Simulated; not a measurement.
V₂OSeTe:
```
V2OSeTe
1.0
    3.91287     0.00000     0.00000
    0.00000     3.91287     0.00000
    0.00000     0.00000    34.00000
O V Te Se
1 2 1 1
Cartesian
  0.00000   0.00000  17.19282
  0.00000   1.95643  17.13933
  1.95643   0.00000  17.13933
  1.95643   1.95643  15.15188
  1.95643   1.95643  18.84812
```
The run is spin-polarised; directions of the spins, atom by atom: 0 ↑ ↓ 0 0.
Free-standing layer in the xy plane with vacuum along z and no interaction between images.

Relaxed with PBE.

Problem. All from PBE (plane waves, PAW), unless another level is named. Give the electronic character.

Solution. metallic.

Problem. Next, the work function?

Solution. 5.25 from the upper, 4.68 eV from the lower vacuum level.

Space group P4mm (V2Se2O-type). The layer was typed in or built on a layer type; whether it exists free-standing was not checked. Symmetry was held in the PBE relaxation, as lowered by the spin order; whether a distortion lowers the energy is not shown. Magnetic state: antiferromagnetic, chosen from 3 collinear starts compared on coarse meshes (ties went to the first, and starts can fall back to one state), not a proven ground state. No Hubbard U is applied. The compound may be a true metal, but semilocal functionals without U, or a wrong spin order, can also close a gap. Spin–orbit coupling is left out wherever it is not named.

Potentials: the later of the program's two PAW sets.
